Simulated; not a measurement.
Molecular dynamics on a 1×1×1 supercell (4 atoms) of CdSnAs2 (ordering on zincblende), relaxed with r2SCAN. Forces come from PBE in a PAW code: Langevin thermostat and barostat (NPT), 300 K, steps of 2 fs. Spin polarisation is off, nuclei are classical, and the run is far too short for thermal averages. The structure comes from a prototype and may be hypothetical.

```yaml
crystal:
  lattice:
    - [2.1721968686, 1.2541184468, 7.0124900895]
    - [-2.1721968686, 1.2541184468, 7.0124900895]
    - [0.0, -2.5082368936, 7.0124900895]
  atoms:
    - { symbol: Cd, position: [1.0087300944, 0.0087300944, 0.0087300944] }
    - { symbol: Sn, position: [0.4927408475, 0.4927408475, 0.4927408475] }
    - { symbol: As, position: [0.3712437285, 0.3712437285, 0.3712437285] }
    - { symbol: As, position: [0.8772853297, 0.8772853297, 0.8772853297] }
kpoints:
  mp_grid: { grid: [4, 4, 4] }
hamiltonian:
  xc: pbe
scf:
  occupations: { method: fermi_dirac, width: 0.026 }
md:
  ensemble: npt_langevin
  temperature: 300
  timestep: 2.0
  n_steps: 30
  initial_velocities: maxwell_boltzmann
  seed: 1797
```

Command: `dft run input.yaml --threads 4 --pin off --max-ram 3686MiB --backend cpu --events-out ev --progress --plain --runs-dir out`. It took 2 min on 4 threads of Arm Neoverse V1 (shared host); peak host memory 0.61 GiB.

```
step  t (fs)  T (K)  free energy F from step 0 (meV/atom)  kinetic energy (meV/atom)  pressure (GPa)  volume (Å³/atom)  largest force (eV/Å)
   0       0    225                                   0.0                       29.1            2.13             28.66                  0.41
   1       2    227                                  -0.2                       29.3            2.10             28.67                  0.38
   2       4    215                                  -0.4                       27.8            2.03             28.71                  0.35
   3       6    230                                  -0.7                       29.7            1.94             28.76                  0.33
   4       8    268                                  -0.7                       34.7            1.85             28.83                  0.32
   5      10    237                                  -0.3                       30.6            1.73             28.89                  0.37
   6      12    276                                   0.3                       35.7            1.62             28.97                  0.44
   7      14    264                                   1.2                       34.2            1.46             29.07                  0.51
   8      16    271                                   2.2                       35.0            1.27             29.19                  0.56
   9      18    228                                   3.0                       29.4            1.02             29.33                  0.61
  10      20    193                                   3.9                       24.9            0.73             29.50                  0.64
  11      22    182                                   5.2                       23.5            0.44             29.68                  0.69
  12      24    125                                   6.6                       16.2            0.15             29.85                  0.73
  13      26    163                                   8.4                       21.0           -0.07             30.01                  0.76
  14      28    126                                  10.3                       16.3           -0.29             30.15                  0.79
  15      30    109                                  12.0                       14.1           -0.44             30.26                  0.80
  16      32    122                                  13.6                       15.7           -0.55             30.35                  0.81
  17      34    157                                  15.4                       20.3           -0.61             30.41                  0.84
  18      36    174                                  17.3                       22.4           -0.64             30.46                  0.92
  19      38    172                                  19.4                       22.3           -0.67             30.49                  0.99
  20      40    192                                  21.1                       24.8           -0.70             30.53                  1.05
  21      42    173                                  22.9                       22.4           -0.78             30.60                  1.10
  22      44    193                                  24.6                       25.0           -0.84             30.66                  1.15
  23      46    186                                  26.1                       24.0           -0.91             30.72                  1.20
  24      48    185                                  27.0                       23.9           -0.97             30.77                  1.23
  25      50    170                                  27.4                       21.9           -1.00             30.79                  1.26
  26      52    117                                  27.4                       15.2           -1.04             30.80                  1.27
  27      54    134                                  27.1                       17.3           -1.03             30.79                  1.28
  28      56    141                                  26.0                       18.2           -1.01             30.78                  1.27
  29      58    223                                  24.4                       28.9           -0.94             30.74                  1.26
  30      60    221                                  22.5                       28.5           -0.89             30.69                  1.23
```

The temperature starts at 225 K, is lowest at step 15 (109 K, 30 fs) and ends at 221 K. The thermostat hasn't had time to restore it. The first value is 3/4 of the setting, since velocities are drawn without the motion of the centre of mass and T is counted over all atoms.

Positions (Å) and forces (eV/Å) at step 30:
```
cell (Å): 2.222 1.283 7.175; -2.222 1.283 7.175; 0.000 -2.566 7.175
Cd   2.286   1.259   7.301    -0.400   0.083  -0.017
Sn   0.028  -0.095  10.670    -0.742   0.540  -0.826
As  -0.012  -0.015   7.967     0.403  -0.115   0.320
As  -0.083  -0.006  18.806     0.738  -0.507   0.522
```
